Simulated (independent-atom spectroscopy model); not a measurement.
**TaBRu: photoelectron survey**

Material: TaBRu, density 13.563 g/cm³ (from a DFT-relaxed cell). Simulated survey. Each area is atoms × Dirac-Hartree-Slater cross section × dipole angular factor (unpolarised light) × TPP-2M mean free path, with flat transmission and tabulated elemental binding energies, so there are no chemical shifts. The TPP-2M gap parameter is set to 0, which shortens the paths if the solid is an insulator. Listed are full shells bound by more than 14 eV, with kinetic energy above 150 eV and area above 1 % of the strongest (a doublet is listed only if both partners pass the cuts on binding and kinetic energy, and then whole if its stronger partner passes 1 %); Auger lines and the 2s levels of N, O and F are left out, and shallow levels are bands in real solids.

Input settings:

```yaml
task: "xps"
elements: ["Ta", "B", "Ru"]
counts: [1, 1, 1]
density: 13.563   # g/cm^3
photon_energy: 1486.7   # eV
source_analyser_angle: 60   # deg
valence_electrons: 16
tpp_gap_parameter: 0.0   # eV
```

Conditions: photon energy 1486.7 eV, 60° between source and analyser.

| binding energy (eV) | assignment | relative intensity |
| --- | --- | --- |
| 21.6 | Ta 4f7/2 | 56.9 |
| 23.5 | Ta 4f5/2 | 44.8 |
| 32.7 | Ta 5p3/2 | 9.3 |
| 42.2 | Ta 5p1/2 | 4.2 |
| 43.2 | Ru 4p3/2 | 12.9 |
| 46.3 | Ru 4p1/2 | 6.7 |
| 69.7 | Ta 5s | 4.4 |
| 75.0 | Ru 4s | 6.4 |
| 188.0 | B 1s | 5.6 |
| 226.4 | Ta 4d5/2 | 100.0 |
| 237.9 | Ta 4d3/2 | 68.6 |
| 280.0 | Ru 3d5/2 | 75.7 |
| 284.2 | Ru 3d3/2 | 52.2 |
| 400.9 | Ta 4p3/2 | 49.8 |
| 461.5 | Ru 3p3/2 | 64.9 |
| 463.4 | Ta 4p1/2 | 19.7 |
| 483.3 | Ru 3p1/2 | 32.3 |
| 563.4 | Ta 4s | 16.2 |
| 586.1 | Ru 3s | 23.3 |
